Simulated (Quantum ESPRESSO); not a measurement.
**Mg₃NF₃: field gradients at the nuclei**

```yaml
crystal:
  lattice:
    - [4.21600, 0.00000, 0.00000]
    - [0.00000, 4.21600, 0.00000]
    - [0.00000, 0.00000, 4.21600]
  atoms:
    - { symbol: Mg, position: [0.00000, 0.50000, 0.50000] }
    - { symbol: Mg, position: [0.50000, 0.00000, 0.50000] }
    - { symbol: Mg, position: [0.50000, 0.50000, 0.00000] }
    - { symbol: N, position: [0.50000, 0.50000, 0.50000] }
    - { symbol: F, position: [0.50000, 0.00000, 0.00000] }
    - { symbol: F, position: [0.00000, 0.50000, 0.00000] }
    - { symbol: F, position: [0.00000, 0.00000, 0.50000] }
```
The cell was made here from an entry of the Crystallography Open Database (unchecked): atoms relaxed with PBE in the measured cell (PBE without dispersion, pw.x of a modified build of Quantum ESPRESSO, symmetry kept).  Stability against distortions was not tested.

Convention: |Vzz| is the largest principal value, η_Q = (Vxx − Vyy)/Vzz, |C_Q| = |eQVzz/h|. Cores are frozen. Against all-electron runs on small test molecules, this scheme's |Vzz| missed by −6 to +4 % (−29 % in KF) on F. Mg had no test against all-electron runs.

Quadrupole moments taken as inputs (sizes, barn, from the tables of PySCF and pymatgen): ²⁵Mg 0.199, ¹⁴N 0.0204.

**Question.** What do the calculations give at each independent site (field gradients by a PBE PAW density (pw.x of Quantum ESPRESSO, JTH datasets) with the all-electron reconstruction of Petrilli and co-workers, 25 Ha, k-mesh 5×5×5 through Γ)?

**Answer.** 
| site | site symmetry | Vzz (a.u.) | η_Q | ∣C_Q∣ (MHz) |
|---|---|---|---|---|
| Mg (atoms 1, 2, 3) | 4/mmm | -0.454 | 0.00 | 21.2 (²⁵Mg) |
| N (atom 4) | m-3m | 0 | – | 0 (¹⁴N) |
| F (atoms 5, 6, 7) | 4/mmm | -0.516 | 0.00 | – |
